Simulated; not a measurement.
A run. Input:

Input:
```yaml
crystal:
  lattice:
    - [2.9860934662, 0.0, 0.0]
    - [-1.4930467331, 2.5860327998, 0.0]
    - [0.0, 0.0, 5.6311503048]
  atoms:
    - { symbol: Cd, position: [0.3333333333, 0.6666666667, 0.75] }
    - { symbol: Cd, position: [0.6666666667, 0.3333333333, 0.25] }
kpoints:
  mp_grid: { grid: [16, 16, 7] }
hamiltonian:
  xc: r2scan
  pseudopotentials: { paw: { folder: ./paw }, kind: paw }
scf:
  occupations: { method: gaussian, width: 0.1 }
relax:
  f_tol: 0.01
  max_steps: 60
  cell: { stress_tol: 0.008 }
output: { eigenvalues: true }
```

Output (shortened):

```
Pseudopotential: Cd, paw, valence charge 20
Functional definition: r2SCAN
Crystal: 2 atoms, lattice volume = 43.485 Å³
Basis set: ecut = 500 eV, 1113 PW (Γ), exchange–correlation on 96×96×180 points (64 copies of the dense FFT grid, shifted against one another)
Bands: 24, of which v1, the nominal top of the filled ones, is band 20 counted from 1 (19 counted from 0)
Symmetry: 24 space group operations
Space group: P63/mmc (ITA 194), of the structure as read, at distance tolerance 3.5e-5 Å
k-points: 120 of 1792
SCF 1 converged in 8 iterations: F = -16536.497220 eV  dr2 = 1.71e-8
relax step   1: F+E_penalty+E_count = -16536.49722008 eV  Δ(F+E_penalty+E_count) = +0.000e0 eV  max|allowed force component| = 2.914e-16 eV/Å  Δτ_max = 0.0000 Å  P = +0.099 GPa  Ω = 43.485 Å³  (8 SCF iters, dr2 threshold 1.00e-7 eV, accepted)
Crystal: 2 atoms, lattice volume = 43.629 Å³
SCF 2 converged in 6 iterations: F = -16536.497615 eV  dr2 = 1.29e-7
relax step   2: F+E_penalty+E_count = -16536.49761494 eV  Δ(F+E_penalty+E_count) = -3.949e-4 eV  max|allowed force component| = 3.701e-16 eV/Å  Δτ_max = 0.0000 Å  P = -0.001 GPa  Ω = 43.629 Å³  energy of the carried Pulay correction = -1.319e-4 eV  (6 SCF …
Crystal: 2 atoms, lattice volume = 44.058 Å³
Basis set: ecut = 500 eV, 1125 PW (Γ), exchange–correlation on 96×96×180 points (64 copies of the dense FFT grid, shifted against one another)
SCF 3 converged in 9 iterations: F = -16536.483621 eV  dr2 = 1.26e-8
relax step   3: F+E_penalty+E_count = -16536.48362075 eV  Δ(F+E_penalty+E_count) = +1.399e-2 eV  max|allowed force component| = 1.769e-16 eV/Å  Δτ_max = 0.0000 Å  P = +0.980 GPa  Ω = 44.058 Å³  energy of the carried Pulay correction = -4.861e-4 eV  (9 SCF …
Crystal: 2 atoms, lattice volume = 43.933 Å³
Basis set: ecut = 500 eV, 1137 PW (Γ), exchange–correlation on 96×96×180 points (64 copies of the dense FFT grid, shifted against one another)
SCF 4 converged in 13 iterations: F = -16536.498097 eV  dr2 = 2.32e-14
relax step   4: F+E_penalty+E_count = -16536.49809748 eV  Δ(F+E_penalty+E_count) = -4.825e-4 eV  max|allowed force component| = 1.480e-16 eV/Å  Δτ_max = 0.0000 Å  P = -0.124 GPa  Ω = 43.933 Å³  energy of the carried Pulay correction = -4.045e-4 eV  (13 SCF iters, accepted)
Crystal: 2 atoms, lattice volume = 43.822 Å³
SCF 5 converged in 4 iterations: F = -16536.498236 eV  dr2 = 4.39e-8
relax step   5: F+E_penalty+E_count = -16536.49823630 eV  Δ(F+E_penalty+E_count) = -1.388e-4 eV  max|allowed force component| = 2.035e-16 eV/Å  Δτ_max = 0.0000 Å  P = +0.018 GPa  Ω = 43.822 Å³  energy of the carried Pulay correction = -3.014e-4 eV  (4 SCF …
Crystal: 2 atoms, lattice volume = 43.836 Å³
SCF 6 converged in 4 iterations: F = -16536.498223 eV  dr2 = 5.33e-10
relax step   6: F+E_penalty+E_count = -16536.49822333 eV  Δ(F+E_penalty+E_count) = +1.296e-5 eV  max|allowed force component| = 2.128e-16 eV/Å  Δτ_max = 0.0000 Å  P = +0.001 GPa  Ω = 43.836 Å³  energy of the carried Pulay correction = -3.152e-4 eV  (4 SCF …
Crystal: 2 atoms, lattice volume = 43.836 Å³
SCF 7 converged in 7 iterations: F = -16536.498556 eV  dr2 = 4.83e-13
relax step   7: F+E_penalty+E_count = -16536.49855561 eV  Δ(F+E_penalty+E_count) = -3.323e-4 eV  max|allowed force component| = 2.128e-16 eV/Å  Δτ_max = 0.0000 Å  P = +0.001 GPa  Ω = 43.836 Å³  stress off target by 5.31e-3 GPa  SCF on the basis re-selected at …
SCF converged after 7 iterations
Free energy (F): -16536.498556 eV
Harris-Foulkes:  -16536.498556 eV  (|F-HF|=7.28e-12)
Internal energy: -16536.496423 eV  (E = F + TS)
E sigma→0 (E₀):  -16536.497489 eV
Entropy (-TS):   -0.002133 eV (-1.067 meV/atom)
Fermi energy:    14.366316 eV
--- Per-component energies (eV) ---
  E_band       = -847.870205
  E_kinetic    = 881.684738
  E_local      = -5990.678407  (includes V_loc(G=0)·N_el)
  E_nonlocal   = 238.803049
  E_hartree    = 2790.209633
  E_xc         = -298.107445
  E_vxc        = -435.389241  (∫ρ·V_xc dr)
  E_paw        = -8239.710538  (= ΣΔE_a)
  E_vpaw       = -1152.922209  (= ΣTr[D̂ρ^β])
  E_aug_tail   = 0.000021  (compensation charges beyond the density's cutoff)
  E_vtau       = 30.212574  (kinetic-family band-sum trace: ∫τ·v_τ [+ j·A + Jᵃ·Aᵃ] dr)
  E_ewald      = -5917.567943
  E_core_change = -1.129529  (= ΣΔE_core)
  E_smearing   = -0.002133  (= −TS)
  E_closure    =  0.000000  (closes the sum)
  Σ components = -16536.498556   (vs F -16536.498556, Δ=0.00e0)
--- Forces (eV/Å), atoms counted from 1 ---
  atom   1  Cd     0.00000000     0.00000000     0.00000000
  atom   2  Cd     0.00000000     0.00000000     0.00000000
  max |Σ_I F_I| component: 0.00e0 eV/Å
--- Stress (GPa, compression-positive) ---
       -0.001708       0.000000       0.000000
        0.000000      -0.001708       0.000000
        0.000000       0.000000       0.005315
  P = ⅓ Tr σ = 0.0006 GPa (0.006 kbar)
--- Band table (eV; the first three rows and the last of 120) ---
  k-point 0: bands = ["-91.7051", "-91.7041", "-51.8466", "-51.8296", "-51.7955", "-51.7955", "-51.7938", "-51.7938", "4.0165", "4.2583", "4.6856", "4.6856", "4.7309", "4.7309", "5.2297", "5.2297", "5.2986", "5.4504", "5.4504", "10.9619", "11.3033", …
  k-point 1: bands = ["-91.7050", "-91.7042", "-51.8458", "-51.8304", "-51.7954", "-51.7954", "-51.7939", "-51.7939", "4.0283", "4.2462", "4.6852", "4.6852", "4.7265", "4.7265", "5.2434", "5.2434", "5.4212", "5.4417", "5.4417", "9.6128", "12.8517", "23.3611", …
  k-point 2: bands = ["-91.7047", "-91.7043", "-51.8434", "-51.8328", "-51.7952", "-51.7952", "-51.7941", "-51.7941", "4.0615", "4.2124", "4.6859", "4.6859", "4.7152", "4.7152", "5.2798", "5.2798", "5.4163", "5.4163", "5.7884", "8.3184", "14.7411", "21.2350", …
  k-point 119: bands = ["-91.6992", "-91.6992", "-51.8397", "-51.8396", "-51.8335", "-51.8331", "-51.8285", "-51.8284", "4.5074", "4.5230", "4.6576", "4.7008", "4.8195", "4.8818", "5.0292", "5.0418", "5.4029", "5.4326", "14.5229", "15.1735", "16.1909", …
--- Relaxed structure (6 steps of the walk, 5 accepted, 1 SCFs on fresh bases) ---
  F+E_penalty+E_count = -16536.49855561 eV   max|allowed force component| = 2.128e-16 eV/Å   (the final SCF, on the basis selected at the relaxed cell)
  cell:  # Å, volume = 43.8364 Å³
    - [2.973627306760283, 0.0, 0.0]
    - [-1.4868136533801415, 2.575236789041507, 0.0]
    - [0.0, 0.0, 5.724415002372266]
  atoms:
    - { symbol: Cd, position: [0.3333333333333333, 0.6666666666666666, 0.75] }
    - { symbol: Cd, position: [0.6666666666666666, 0.3333333333333333, 0.25] }
```

Cost: roughly 90 core-seconds on shared cores.

Space group P6_3/mmc (hcp (Mg type)). Symmetry was held in the r²SCAN relaxation. Scalar-relativistic: spin–orbit coupling is off unless named, which matters more the heavier the elements.

Potentials: the earlier of the program's two PAW sets. The files were generated under PBE; for other functionals the program regenerates the frozen cores, and for LDA and PBEsol the local potential too.

The program is a plane-wave DFT code.
